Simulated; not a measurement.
# ¹⁰¹Ru nuclear quadrupole resonance in Ru at a changed volume

Cell: an entry of the Crystallography Open Database (COD), relaxed with PBE at fixed cell and then changed (volume scaled by 0.94, ions relaxed).

```cif
data_structure
_symmetry_space_group_name_H-M 'P 1'
_symmetry_Int_Tables_number 1
_cell_length_a 2.6506
_cell_length_b 2.6506
_cell_length_c 4.1945
_cell_angle_alpha 90.000
_cell_angle_beta 90.000
_cell_angle_gamma 120.000
_cell_volume 25.52
loop_
_atom_site_label
_atom_site_type_symbol
_atom_site_fract_x
_atom_site_fract_y
_atom_site_fract_z
_atom_site_occupancy
Ru1 Ru 0.33333 0.66667 0.25000 1
Ru2 Ru 0.66667 0.33333 0.75000 1
```

Sites (sets of like atoms) are named by element and the number of their first atom in this list.

Method: Kohn–Sham DFT, PBE, plane waves and PAW, scalar-relativistic, 420 eV cutoff, Γ-centred 20×20×11 k-points, Fermi–Dirac smearing 0.05 eV.

¹⁰¹Ru: I = 5/2, Q = 457.0 mb (year-2017 value). Static lattice, zero field.

**Question.** At which frequencies do the ¹⁰¹Ru NQR lines lie?

**Answer.** For I = 5/2 and η = 0 the lines are 3|C_Q|/20 and twice that; η pulls their ratio below 2.

| site | atoms | V_zz (10²¹ V/m²) | C_Q (MHz) | η | line frequencies (MHz) |
| --- | --- | --- | --- | --- | --- |
| Ru | 1, 2 | -1.34 | -14.8 | 0.00 | 2.22, 4.44 |

**Question.** And for Ru-99 (I = 5/2, Q = 79.00 mb) on Ru?

**Answer.** C_Q scales with Q to -2.56 MHz, with lines at 0.383, 0.767 MHz.

An axis of threefold or higher order runs through Ru, so V_zz lies along it and η is zero.

With no gap above 0.1 eV, as in a metal, the gradients can converge slowly in k. Without spin–orbit coupling (the program notes it for Ru) the gradients can shift by some per cent, and by up to a factor of two, as the program warns. With these PAW files V_zz is typically within 2 to 3 % of all-electron values, but misses above 10 % occur on Ru. At this changed cell the PBE pressure is 28 GPa.

The relaxation (1 step) took 4.7 s of wall time (4.6 s of CPU time) and 0.5 GiB at its peak, on 1 thread of Intel Xeon 6975P-C (Granite Rapids) (x86_64; 16 cores open to the job, memory cap 3.0 GiB, no GPU), a shared host with a load of 0.1 a core.
